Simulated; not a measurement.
WAs$_{4}$Ge$_{2}$:
```
CELL_PARAMETERS angstrom
      3.69318     0.00000     0.00000
     -1.84659     3.19839     0.00000
      0.00000     0.00000    47.00000
ATOMIC_POSITIONS crystal
  As 0.33333 0.66667 0.39179
  Ge 0.66667 0.33333 0.41677
  As 0.66667 0.33333 0.46890
  W  0.00000 0.00000 0.50000
  As 0.66667 0.33333 0.53110
  Ge 0.66667 0.33333 0.58323
  As 0.33333 0.66667 0.60821
```
The layer is periodic in x and y and isolated along z.

Relaxed with PBE.

Question: Tabulate the total density of states from PBE in a plane-wave PAW code.

Answer: States/eV per cell of 7 atoms, means over 0.25 eV bins, energy of the bin centre from the valence-band maximum.

```csv
E (eV),total
-7.85,2.01
-7.60,1.51
-7.35,1.45
-7.10,3.28
-6.85,0.52
-6.60,0.51
-6.35,0.55
-6.10,0.70
-5.85,1.16
-5.60,0.00
-5.35,0.89
-5.10,1.76
-4.85,2.61
-4.60,1.34
-4.35,5.39
-4.10,2.71
-3.85,6.13
-3.60,4.67
-3.35,2.93
-3.10,4.29
-2.85,3.68
-2.60,6.28
-2.35,5.97
-2.10,5.93
-1.85,8.15
-1.60,4.66
-1.35,5.58
-1.10,3.65
-0.85,3.46
-0.60,4.68
-0.35,2.00
-0.10,1.25
0.15,0.00
0.40,0.13
0.65,2.35
0.90,2.67
1.15,1.85
1.40,3.30
1.65,4.67
1.90,4.92
2.15,5.89
2.40,4.22
2.65,5.46
2.90,5.21
3.15,4.11
3.40,3.53
3.65,4.41
3.90,3.20
4.15,3.50
4.40,6.88
4.65,6.44
```

Space group P-6m2 (MA2Z4 (prismatic core, outer Z over the empty site)-type). The layer was typed in or built on a layer type; whether it exists free-standing was not checked. The cell was relaxed with PBE under the symmetry of its start; its stability against distortions is not shown here. The run is not spin-polarised. Scalar-relativistic: spin–orbit coupling is off unless named, which matters more the heavier the elements.

Potentials: the later of the program's two PAW sets.
